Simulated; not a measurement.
## RaS in the NiAs-type structure

Level of theory: DFT, PBE, scalar-relativistic, no spin polarisation; plane waves to 600 eV with PAW datasets, Γ-centred 8×8×4 mesh, 0.05 eV Gaussian smearing. The datasets are the program's generated set soft_2.

```xyz
4
Lattice="4.5702 0.0000 0.0000 -2.2851 3.9579 0.0000 0.0000 0.0000 8.0508" Properties=species:S:1:pos:R:3 pbc="T T T"
Ra    0.0000    0.0000    0.0000
Ra    0.0000    0.0000    4.0254
S     0.0000    2.6386    2.0127
S     2.2851    1.3193    6.0381
```

This is a trial structure: the heavier alkaline earths' oxides and chalcogenides take the rock-salt structure.

Elastic constants come from the stress of slightly strained cells with relaxed atoms, in GPa, Voigt order xx, yy, zz, yz, xz, xy in the Cartesian frame of the vectors above.

```
59 26 19  0  0  0
26 59 19  0  0  0
19 19 82  0  0  0
 0  0  0 19  0  0
 0  0  0  0 19  0
 0  0  0  0  0 16
```

Question: Is the crystal mechanically stable, and what are its polycrystalline moduli?

Answer: Stable against homogeneous strain: the smallest eigenvalue of the tensor is 16.5 GPa. Hill averages: K = 36 GPa, G = 19.5 GPa, E = 50 GPa, ν = 0.27.

The equation of state, an independent route, gives B0 = 36 GPa; its match is the Reuss value, 36 GPa, which holds for uniform pressure.

It took about 13 core-minutes on a shared host.

 Scalar-relativistic only: spin–orbit splittings of the heavy atoms' levels are missing.
